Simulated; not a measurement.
LaNbO$_{4}$:
```cif
data_La4Nb4O16
_chemical_formula_sum 'La4 Nb4 O16'
_space_group_name_H-M_alt 'I41/a :1'
_space_group_IT_number 88
_space_group_name_Hall 'I 4bw -1bw'
_cell_length_a 5.36994
_cell_length_b 5.36994
_cell_length_c 11.49845
_cell_angle_alpha 90.000
_cell_angle_beta 90.000
_cell_angle_gamma 90.000
loop_
_space_group_symop_operation_xyz
  'x, y, z'
  '-y, x+1/2, z+1/4'
  '-x+1/2, -y+1/2, z+1/2'
  'y+1/2, -x, z+3/4'
  '-x, -y+1/2, -z+1/4'
  'y, -x, -z'
  'x+1/2, y, -z+3/4'
  '-y+1/2, x+1/2, -z+1/2'
  'x+1/2, y+1/2, z+1/2'
  '-y+1/2, x, z+3/4'
  '-x, -y, z'
  'y, -x+1/2, z+1/4'
  '-x+1/2, -y, -z+3/4'
  'y+1/2, -x+1/2, -z+1/2'
  'x, y+1/2, -z+1/4'
  '-y, x, -z'
loop_
_atom_site_label
_atom_site_type_symbol
_atom_site_symmetry_multiplicity
_atom_site_Wyckoff_symbol
_atom_site_fract_x
_atom_site_fract_y
_atom_site_fract_z
_atom_site_occupancy
La1 La 4 a 0.00000 0.00000 0.00000 1
Nb1 Nb 4 b 0.00000 0.00000 0.50000 1
O1 O 16 f 0.25687 0.16410 0.16291 1
```
(The calculation used a cell of 12 atoms; values per cell refer to that cell.)

Relaxed with PBEsol.

Problem. Decompose the optical modes at the zone centre into irreducible representations, and say which are infrared and Raman allowed.

Solution. Point group 4/m: Γ_opt = 3Ag + 4Au + 5Bg + 3Bu + 5Eg + 4Eu. Infrared: Au, Eu. Raman: Ag, Bg, Eg.

Problem. Assign frequencies (DFPT, PBEsol (plane waves, PAW); without the LO–TO term).

Solution. Bg 79, Eg 121, Eu 123, Au 148, Eg 163, Bg 170, Eu 181, Au 196, Ag 216, Bu 245, Eg 293, Ag 299, Eu 312, Bg 320, Eg 380, Bg 381, Au 409, Bu 476, Au 633, Eu 640, Eg 656, Bg 687, Bu 787, Ag 792 cm⁻¹.

Subscripts of B labels follow the axes of the standard setting.

Space group I4_1/a. The workflow started from a Materials Project entry (that database holds measured and hypothetical structures alike); the Crystallography Open Database files this formula in space group No. 88, but the cells were not matched. Whether it is the stable phase at ambient conditions was not checked. The PBEsol relaxation kept the symmetry of its start. At this level the phase is mechanically unstable. The run is not spin-polarised. Spin–orbit coupling is left out wherever it is not named.

Potentials: the later of the program's two PAW sets.
